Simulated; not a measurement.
Relaxed candidate structures of W$_{2}$C:

A. P-31m (No. 162), hP9, AFLOW prototype AB2_hP9_162_ad_k (as in V2N); a = 5.201 Å, b = 5.201 Å, c = 4.737 Å, α = 90.00°, β = 90.00°, γ = 120.00°; W 6k (0.332, 0.332, 0.248); C 1a (0.000, 0.000, 0.000); C 2d (0.333, 0.667, 0.500)

B. R3m, hexagonal axes (No. 160), hR6; a = 6.2063 Å, b = 6.2063 Å, c = 7.0961 Å, α = 90.00°, β = 90.00°, γ = 120.00°; C 3a (0.000, 0.000, 0.984); C 3a (0.000, 0.000, 0.779); W 3a (0.000, 0.000, 0.505); W 9b (0.296, 0.148, 0.184)

C. P4/mmm (No. 123), tP3; a = 4.0589 Å, b = 4.0589 Å, c = 2.7382 Å, α = 90.00°, β = 90.00°, γ = 90.00°; C 1a (0.000, 0.000, 0.000); W 2f (0.000, 0.500, 0.000)

Rank these by energy per atom (lowest first), as PBEsol (plane waves to 420 eV, PAW, scalar-relativistic) gives it.

A (reference), B (+0.69 eV/atom), C (+1.41 eV/atom)

The lowest structure calculated, Pbcn, oP12, is not among these; it lies 0.02 eV/atom below the lowest of them. Probably no minimum, since a slightly shaken restart fell lower: P4/mmm, tP3 (by 1.21 eV/atom, to P4/mmm). Each run could gain symmetry but not lose that of its start, so entries can be saddle points. All of these are generated cells (placed on structure types, drawn at random, substituted or restacked) that were not matched to a known phase here. The real structure of this composition may not be among these. Static energies at zero pressure. Each cell has its own k-point mesh; energy differences are given only to the digits this allows. No spin polarisation in the result.
